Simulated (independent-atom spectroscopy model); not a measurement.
# WO₃: electron backscattering and penetration

Material: WO₃, density 7.16 g/cm³ (nominal value). Simulated by single-scattering Monte Carlo in a thick homogeneous target (6000 tracks per energy, so values carry statistical noise): Dirac partial-wave elastic cross sections of free atoms and continuous slowing down by the Joy-Luo formula, without straggling or secondary electrons. Tracks are followed down to 3 % of the beam energy or 100 eV, whichever is larger.

Beam tilt 30° from the normal.

| beam (keV) | backscatter coefficient | mean exit energy / beam energy | depth holding 99 % of tracks (nm) | median deposition depth (nm) | radius holding 90 % of exits (nm) |
| --- | --- | --- | --- | --- | --- |
| 5 | 0.41 | 0.74 | 150 | 43 | 77 |
| 15 | 0.43 | 0.75 | 820 | 240 | 430 |
| 50 | 0.46 | 0.77 | 5700 | 1600 | 3100 |

Run: 1.6 s of CPU time on 1 thread of Intel(R) Xeon(R) Processor @ 2.60GHz (shared host), peak memory 0.87 GiB.
